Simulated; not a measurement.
MgO (rock salt)

```
MgO
1.0
    0.00000     2.10706     2.10706
    2.10706     0.00000     2.10706
    2.10706     2.10706     0.00000
Mg O
1 1
Direct
  0.00000   0.00000   0.00000
  0.50000   0.50000   0.50000
```

Two coordinates are scanned: the volume, and the ratio of the stretch along z (the conventional c axis) to the stretch across it. Atoms keep their fractional coordinates.

Calculation: PBEsol (plane waves to 420 eV, PAW, scalar-relativistic). k mesh 13×13×13 (Γ-centred), Fermi-Dirac smearing 0.05 eV. Compression counts positive. MgO was relaxed with its symmetry unable to fall. The relaxation of MgO began in P3_121 and ended in this group.

```
σxx (GPa)             V/V₀ = 0.920  V/V₀ = 0.947  V/V₀ = 0.973  V/V₀ = 1.000  V/V₀ = 1.027  V/V₀ = 1.053  V/V₀ = 1.080
--------------------  ------------  ------------  ------------  ------------  ------------  ------------  ------------
(c/a)/(c/a)₀ = 0.920           [?]           3.6          -0.7          -4.3          -7.5         -10.3         -12.7
(c/a)/(c/a)₀ = 0.947          10.5           5.3           0.8          -3.1          -6.5          -9.5           [?]
(c/a)/(c/a)₀ = 0.973          12.9           7.4           2.5          -1.7          -5.3           [?]         -11.3
(c/a)/(c/a)₀ = 1.000          15.6           9.7           4.5           0.0          -3.9          -7.3         -10.3
(c/a)/(c/a)₀ = 1.027          18.6           [?]           6.7           1.9          -2.3          -5.9          -9.1
(c/a)/(c/a)₀ = 1.053          21.8          15.1           9.2           4.1          -0.4          -4.3          -7.7
(c/a)/(c/a)₀ = 1.080          25.3          18.2           [?]           6.5           1.7          -2.4          -6.1
```

Task: Some entries are withheld; supply them.

Result: 
- (c/a)/(c/a)₀ = 0.920, V/V₀ = 0.920: 8.4
- (c/a)/(c/a)₀ = 0.947, V/V₀ = 1.080: -12.1
- (c/a)/(c/a)₀ = 0.973, V/V₀ = 1.053: -8.5
- (c/a)/(c/a)₀ = 1.027, V/V₀ = 0.947: 12.2
- (c/a)/(c/a)₀ = 1.080, V/V₀ = 0.973: 12.0

(Under strain, the slope of the energy per volume gives the stress and its curvature an elastic modulus.)
